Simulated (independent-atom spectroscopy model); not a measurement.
**X-ray reflectivity of TiO₂ / SiC**

Model calculation of the specular X-ray reflectivity by Parratt recursion with Névot-Croce roughness and Henke factors; no beam divergence or background; θ is the grazing angle of incidence, not 2θ. Photon energy 8047.8 eV; layers from the top.

```
layer  density (g/cm³)  thickness (nm)  roughness of its top (nm)
 TiO₂             3.64            4.42                        0.2
  SiC             3.21       substrate                       0.89
```

(θ (°), log₁₀ R): (0.100, -0.02), (0.150, -0.02), (0.200, -0.04), (0.250, -0.08), (0.300, -0.93), (0.350, -1.35), (0.400, -1.64), (0.450, -1.88), (0.500, -2.09), (0.550, -2.27), (0.600, -2.44), (0.650, -2.60), (0.700, -2.75), (0.750, -2.90), (0.800, -3.03), (0.850, -3.16), (0.900, -3.28), (0.950, -3.40), (1.000, -3.50), (1.050, -3.59), (1.100, -3.68), (1.150, -3.76), (1.200, -3.83), (1.250, -3.90), (1.300, -3.97), (1.350, -4.04), (1.400, -4.10), (1.450, -4.16), (1.500, -4.23), (1.550, -4.29), (1.600, -4.35), (1.650, -4.41), (1.700, -4.47), (1.750, -4.53), (1.800, -4.59), (1.850, -4.65), (1.900, -4.70), (1.950, -4.76), (2.000, -4.81), (2.050, -4.86)

The reflectivity stays below one half from 0.3° on. Away from its ends the grid shows no minima deeper than 0.02 in log₁₀ R, and log₁₀ R is -4.9 at 2.05°.
